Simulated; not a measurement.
Relaxed-ion elastic tensor of RuW (L1₀ or tetragonal B2, P4/mmm) in GPa (Voigt order), DFT-PBEsol with PAW potentials; density 16.26 g/cm³, 14.55 Å³ per atom.

|  | 1 | 2 | 3 | 4 | 5 | 6 |
|---|---|---|---|---|---|---|
| 1 | 565 | 146 | 268 | 0.0 | 0.0 | 0.0 |
| 2 | 146 | 565 | 268 | 0.0 | 0.0 | 0.0 |
| 3 | 268 | 268 | 464 | 0.0 | 0.0 | 0.0 |
| 4 | 0.0 | 0.0 | 0.0 | 170 | 0.0 | 0.0 |
| 5 | 0.0 | 0.0 | 0.0 | 0.0 | 170 | 0.0 |
| 6 | 0.0 | 0.0 | 0.0 | 0.0 | 0.0 | 83.3 |

Is the crystal mechanically stable?

Yes: the smallest eigenvalue of C is 83.3 GPa.

Work out the Voigt, Reuss and Hill averages.

K_V = 329, K_R = 329, K_H = 329; G_V = 145, G_R = 128, G_H = 137 GPa.

Give Young's modulus, Poisson's ratio, Pugh's ratio and the universal anisotropy index.

E = 9KG/(3K + G) = 360 GPa; ν = 0.32; K/G = 2.41 (ductile by the Pugh limit of 1.75); A_U = 5G_V/G_R + K_V/K_R − 6 = 0.69.

Estimate the sound speeds and the Debye temperature.

v_l = √((K + 4G/3)/ρ) = 5610 m/s, v_t = √(G/ρ) = 2900 m/s, mean 3250 m/s; Θ = (h/k)(3n/4πV)^(1/3) v_m = 396 K.

How much does each axis shrink under pressure?

Linear compressibilities β_i = Σ_j S_ij (j = 1 to 3): x 1.1, y 1.1, z 0.94 per TPa.

The cell is a constructed one: a structure type filled with these elements; neither database checked (COD, Materials Project) lists it. Its standing as an ambient phase is unchecked. The cell was relaxed with PBEsol under the symmetry of its start; whether a distortion lowers the energy is not shown. The run is not spin-polarised. As this level gives no gap, shear constants depend on the k-mesh and smearing (Fermi–Dirac, 0.1 eV here). On the denser mesh and wider smearing of the elastic run this cell carries a stress of 0.8 GPa. Spin–orbit coupling is left out wherever it is not named.

Potentials: the earlier of the program's two PAW sets. The files were generated under PBE; for other functionals the program regenerates the frozen cores, and for LDA and PBEsol the local potential too.
